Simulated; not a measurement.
Input:

Input:
```yaml
crystal:
  lattice:
    - [-1.9527322238, 1.9527322238, 6.0154327588]
    - [1.9527322238, -1.9527322238, 6.0154327588]
    - [1.9527322238, 1.9527322238, -6.0154327588]
  atoms:
    - { symbol: Ba, position: [0.0, 0.0, 0.0] }
    - { symbol: Ni, position: [0.75, 0.25, 0.5] }
    - { symbol: Ni, position: [0.25, 0.75, 0.5] }
    - { symbol: P, position: [0.660159922, 0.660159922, 0.0] }
    - { symbol: P, position: [0.339840078, 0.339840078, 0.0] }
kpoints:
  mp_grid: { grid: [15, 15, 15] }
hamiltonian:
  xc: r2scan
  pseudopotentials: { kind: paw }
scf:
  occupations: { method: gaussian, width: 0.05 }
relax:
  f_tol: 0.01
  max_steps: 60
  cell: { stress_tol: 0.015 }
output: { eigenvalues: true }
```

Output (shortened):

```
basis.fft_grid_basis auto: the FFT boxes are laid along the combinations [[1, 0, 1], [0, 1, 1], [0, 0, 1]] of the cell's own vectors, 3.905, 3.905 and 6.619 Å …
Pseudopotential: Ba, paw, valence charge 10
Pseudopotential: Ni, paw, valence charge 18
Pseudopotential: P, paw, valence charge 5
Functional definition: r2SCAN
Crystal: 5 atoms, lattice volume = 91.751 Å³
Basis set: ecut = 500 eV, 2325 PW (Γ), FFT grids on a1+a3, a2+a3, a3, exchange–correlation on 120×120×200 points (64 copies of the dense FFT grid, shifted against one another)
Bands: 34, of which v1, the nominal top of the filled ones, is band 28 counted from 1 (27 counted from 0)
Symmetry: 16 space group operations
Space group: I4/mmm (ITA 139), of the structure as read, at distance tolerance 4.5e-5 Å
k-points: 288 of 3375
SCF 1 converged in 10 iterations: F = -19177.796327 eV  dr2 = 8.38e-8
relax step   1: F+E_penalty+E_count = -19177.79632658 eV  Δ(F+E_penalty+E_count) = +0.000e0 eV  max|allowed force component| = 1.542e-2 eV/Å  Δτ_max = 0.0000 Å  P = -0.022 GPa  Ω = 91.751 Å³  (10 SCF iters, dr2 threshold 1.00e-7 eV, accepted)
Crystal: 5 atoms, lattice volume = 91.803 Å³
SCF 2 converged in 6 iterations: F = -19177.796322 eV  dr2 = 9.43e-9
relax step   2: F+E_penalty+E_count = -19177.79632192 eV  Δ(F+E_penalty+E_count) = +4.666e-6 eV  max|allowed force component| = 4.519e-3 eV/Å  Δτ_max = 0.0013 Å  P = -0.039 GPa  Ω = 91.803 Å³  energy of the carried Pulay correction = -2.099e-5 eV  (6 SCF …
Crystal: 5 atoms, lattice volume = 91.778 Å³
SCF 3 converged in 5 iterations: F = -19177.796338 eV  dr2 = 5.96e-9
relax step   3: F+E_penalty+E_count = -19177.79633753 eV  Δ(F+E_penalty+E_count) = -1.562e-5 eV  max|allowed force component| = 1.646e-3 eV/Å  Δτ_max = 0.0001 Å  P = -0.010 GPa  Ω = 91.778 Å³  energy of the carried Pulay correction = -1.087e-5 eV  (5 SCF …
Crystal: 5 atoms, lattice volume = 91.769 Å³
SCF 4 converged in 7 iterations: F = -19177.796342 eV  dr2 = 4.61e-10
relax step   4: F+E_penalty+E_count = -19177.79634207 eV  Δ(F+E_penalty+E_count) = -4.536e-6 eV  max|allowed force component| = 4.134e-5 eV/Å  Δτ_max = 0.0001 Å  P = +0.002 GPa  Ω = 91.769 Å³  energy of the carried Pulay correction = -7.377e-6 eV  (7 SCF …
Crystal: 5 atoms, lattice volume = 91.769 Å³
SCF 5 converged in 7 iterations: F = -19177.796349 eV  dr2 = 4.69e-13
relax step   5: F+E_penalty+E_count = -19177.79634897 eV  Δ(F+E_penalty+E_count) = -6.901e-6 eV  max|allowed force component| = 4.380e-5 eV/Å  Δτ_max = 0.0000 Å  P = +0.002 GPa  Ω = 91.769 Å³  stress off target by 3.92e-3 GPa  SCF on the basis re-selected at …
SCF converged after 7 iterations
Free energy (F): -19177.796349 eV
Harris-Foulkes:  -19177.796349 eV  (|F-HF|=7.28e-12)
Internal energy: -19177.791845 eV  (E = F + TS)
E sigma→0 (E₀):  -19177.794097 eV
Entropy (-TS):   -0.004504 eV (-0.901 meV/atom)
Fermi energy:    11.888306 eV
--- Per-component energies (eV) ---
  E_band       = -827.294772
  E_kinetic    = 881.420729
  E_local      = -11751.295659  (includes V_loc(G=0)·N_el)
  E_nonlocal   = 1405.566136
  E_hartree    = 5151.088811
  E_xc         = -434.744043
  E_vxc        = -516.522064  (∫ρ·V_xc dr)
  E_paw        = -9695.353388  (= ΣΔE_a)
  E_vpaw       = -1179.330846  (= ΣTr[D̂ρ^β])
  E_aug_tail   = 0.000453  (compensation charges beyond the density's cutoff)
  E_vtau       = 30.688843  (kinetic-family band-sum trace: ∫τ·v_τ [+ j·A + Jᵃ·Aᵃ] dr)
  E_ewald      = -4733.763478
  E_core_change = -0.711406  (= ΣΔE_core)
  E_smearing   = -0.004504  (= −TS)
  E_closure    =  0.000000  (closes the sum)
  Σ components = -19177.796349   (vs F -19177.796349, Δ=0.00e0)
--- Forces (eV/Å), atoms counted from 1 ---
  atom   1  Ba     0.00000000     0.00000000     0.00000000
  atom   2  Ni     0.00000000     0.00000000     0.00000000
  atom   3  Ni     0.00000000     0.00000000     0.00000000
  atom   4  P      0.00000000     0.00000000    -0.00004380
  atom   5  P      0.00000000     0.00000000     0.00004380
  max |Σ_I F_I| component: 1.73e-18 eV/Å
--- Stress (GPa, compression-positive) ---
        0.003917       0.000000       0.000000
        0.000000       0.003917       0.000000
        0.000000       0.000000      -0.001821
  P = ⅓ Tr σ = 0.0020 GPa (0.020 kbar)
--- Band table (eV; the first three rows and the last of 288) ---
  k-point 0: bands = ["-95.3519", "-95.3465", "-54.3306", "-54.3306", "-54.2944", "-54.2944", "-54.2240", "-54.2169", "-16.9997", "-2.1469", "-1.5444", "-1.5444", "-1.2543", "1.3445", "6.4187", "7.5911", "7.6265", "7.6265", "7.9541", "7.9541", "8.2909", …
  k-point 1: bands = ["-95.3518", "-95.3466", "-54.3307", "-54.3288", "-54.2962", "-54.2943", "-54.2238", "-54.2170", "-16.9930", "-2.1202", "-1.7016", "-1.5789", "-1.0632", "1.3029", "6.5062", "7.5260", "7.6087", "7.6491", "7.7882", "7.9977", "8.3431", …
  k-point 2: bands = ["-95.3515", "-95.3470", "-54.3312", "-54.3240", "-54.3011", "-54.2939", "-54.2234", "-54.2174", "-16.9741", "-2.0461", "-1.9149", "-1.6746", "-0.7429", "1.1956", "6.6629", "7.3508", "7.3518", "7.6790", "7.7142", "8.0816", "8.4578", …
  k-point 287: bands = ["-95.3519", "-95.3466", "-54.3302", "-54.3301", "-54.2948", "-54.2948", "-54.2239", "-54.2169", "-16.9954", "-2.6023", "-1.6052", "-1.5401", "-0.1903", "0.7766", "6.6797", "7.3036", "7.4981", "7.6598", "8.0059", "8.0576", "8.3153", …
--- Relaxed structure (4 steps of the walk, 4 accepted, 1 SCFs on fresh bases) ---
  F+E_penalty+E_count = -19177.79634897 eV   max|allowed force component| = 4.380e-5 eV/Å   (the final SCF, on the basis selected at the relaxed cell)
  cell:  # Å, volume = 91.7694 Å³
    - [-1.9529282358335698, 1.9529282358335698, 6.015409098900866]
    - [1.9529282358335698, -1.9529282358335698, 6.015409098900866]
    - [1.9529282358335698, 1.9529282358335698, -6.015409098900866]
  atoms:
    - { symbol: Ba, position: [0.0, 0.0, 0.0] }
    - { symbol: Ni, position: [0.7499999999999999, 0.24999999999999997, 0.49999999999999994] }
    - { symbol: Ni, position: [0.24999999999999997, 0.7499999999999999, 0.49999999999999994] }
    - { symbol: P, position: [0.660290481325605, 0.660290481325605, 0.0] }
    - { symbol: P, position: [0.339709518674395, 0.339709518674395, 0.0] }
```

Cost: roughly 5 core-minutes on shared cores.

The workflow started from a Materials Project entry (that database holds measured and hypothetical structures alike); the Crystallography Open Database copy checked does not list it. Whether it is the stable phase at ambient conditions was not checked. The cell was relaxed with r²SCAN under the symmetry of its start; its stability against distortions is not shown here. The run is not spin-polarised. Scalar-relativistic: spin–orbit coupling is off unless named, which matters more the heavier the elements.

Potentials: the later of the program's two PAW sets.

The program is a plane-wave DFT code.
